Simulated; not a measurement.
Li2CeP2 in space group P-3m1 (No. 164; Li on 2d, Ce on 1a, P on 2d) at seven volumes, plane-wave PAW r²SCAN, shape and atoms relaxed at each. One row is withheld.

| V (Å³/atom) | P (GPa) | gap on the k-mesh (eV) |
|---|---|---|
| 18.086 | 6.58 | 1.02 |
| 18.682 | 4.04 | 0.98 |
| 19.278 | ? | ? |
| 19.874 | 0.00 | 0.92 |
| 20.471 | -1.59 | 0.89 |
| 21.067 | -2.94 | 0.87 |
| 21.663 | -4.05 | 0.85 |

Q: Fit the shown pressures and predict the withheld one.

A: P = (3/2)B₀(x^(7/2) − x^(5/2))[1 + (3/4)(B′ − 4)(x − 1)] with x = (V₀/V)^(2/3). Least squares on the six rows gives V₀ = 19.873 Å³/atom, B₀ = 56.9 GPa, B′ = 4.37. At V = 19.278, x = 1.0205 and P = 1.85 GPa. The run itself gave 1.87 GPa.

Q: Do the same for the gap.

A: A parabola in y = ln(V/V₀) gives E_g = 0.92 + (-0.9)y + (2)y² eV; at y = -0.0304 that is 0.95 eV. The run gave 0.95 eV.

The first step of the workflow began from a Materials Project structure, measured or hypothetical; the Crystallography Open Database copy checked does not list it. Whether it is the stable phase at ambient conditions was not checked. The cell was relaxed with r²SCAN under the symmetry of its start; of distortions, only those at the zone centre were tested. The run is not spin-polarised. The 4f shell is in the valence. No Hubbard U is applied. Scalar-relativistic: spin–orbit coupling is off unless named, which matters more the heavier the elements.

Potentials: the later of the program's two PAW sets.
